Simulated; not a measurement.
Pd:
```xyz
1
Lattice="2.6268 0.0000 0.0000 -1.3134 2.2749 0.0000 0.0000 0.0000 26.0000" Properties=species:S:1:pos:R:3 pbc="T T F"
Pd     0.0000     0.0000    13.0000
```
The layer is periodic in x and y and isolated along z.

In-plane strain on the PBE-relaxed layer, atoms relaxed; the unnamed program at the PBE level (PAW). Strained cells keep their symmetry and size, so buckling under compression is not allowed; words on stability below refer to the unstrained layer.

| strain x / y (%) | ΔE (meV/atom) | tension xx (N/m) | tension yy (N/m) | work function (eV) |
|---|---|---|---|---|
| -4 / -4 | 94.2 | -7.18 | -7.18 | 6.09 |
| -2 / -2 | 21.5 | -3.07 | -3.07 | 6.09 |
| -1 / 0 | ? | ? | ? | ? |
| 0 / 0 | 0.0 | 0.00 | 0.00 | 6.07 |
| 1 / 0 | ? | ? | ? | ? |
| 2 / 2 | 17.9 | 2.25 | 2.25 | 6.05 |
| 4 / 4 | 65.8 | 3.88 | 3.88 | 6.02 |

**Question.** Fill in the missing entries.

**Answer.** 
- -1 / 0, ΔE (meV/atom): 1.8
- -1 / 0, tension xx (N/m): -1.00
- -1 / 0, tension yy (N/m): -0.39
- -1 / 0, work function (eV): 6.08
- 1 / 0, ΔE (meV/atom): 1.7
- 1 / 0, tension xx (N/m): 0.89
- 1 / 0, tension yy (N/m): 0.35
- 1 / 0, work function (eV): 6.07

Space group P6/mmm (flat triangular-type). The layer was typed in or built on a layer type; whether it exists free-standing was not checked. It is flat by the symmetry kept. The PBE relaxation kept the symmetry of its start; its stability against distortions is not shown here. The workflow began spin-polarised and lost its moments. The strained layers were run without starting moments, so magnetism under strain was not tested. The cell computed holds one atom, so no antiferromagnetic order was within reach.

Potentials: the later of the program's two PAW sets.
